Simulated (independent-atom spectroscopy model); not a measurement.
**X-ray reflectivity of C / Sc / Cr / ZrN / SiO₂**

Model calculation of the specular X-ray reflectivity by Parratt recursion with Névot-Croce roughness and Henke factors; no beam divergence or background; θ is the grazing angle of incidence, not 2θ. Photon energy 8047.8 eV; layers from the top.

```csv
layer,density (g/cm³),thickness (nm),roughness of its top (nm)
C,2.01,1.62,0.15
Sc,2.76,45.1,0.54
Cr,7.08,2.02,0.49
ZrN,6.87,43.8,0.67
SiO₂,2.2,substrate,0.38
```

| θ (°) | log₁₀ R |
| --- | --- |
| 0.06 | -0.01 |
| 0.07 | -0.01 |
| 0.08 | -0.02 |
| 0.09 | -0.02 |
| 0.1 | -0.02 |
| 0.11 | -0.02 |
| 0.12 | -0.03 |
| 0.13 | -0.03 |
| 0.14 | -0.04 |
| 0.15 | -0.04 |
| 0.16 | -0.05 |
| 0.17 | -0.05 |
| 0.18 | -0.06 |
| 0.19 | -0.07 |
| 0.2 | -0.09 |
| 0.21 | -0.11 |
| 0.22 | -0.14 |
| 0.23 | -0.22 |
| 0.24 | -0.43 |
| 0.25 | -0.88 |
| 0.26 | -0.49 |
| 0.27 | -0.48 |
| 0.28 | -0.86 |
| 0.29 | -1.72 |
| 0.3 | -0.72 |
| 0.31 | -0.47 |
| 0.32 | -0.48 |
| 0.33 | -0.67 |
| 0.34 | -0.99 |
| 0.35 | -0.89 |
| 0.36 | -0.72 |
| 0.37 | -0.85 |
| 0.38 | -0.88 |
| 0.39 | -1.17 |
| 0.4 | -2.20 |
| 0.41 | -3.06 |
| 0.42 | -2.00 |
| 0.43 | -1.36 |
| 0.44 | -1.26 |
| 0.45 | -1.56 |

The reflectivity stays below one half from 0.24° on. Away from its ends the grid shows 4 minima deeper than 0.02 in log₁₀ R, and log₁₀ R is -1.6 at 0.45°.
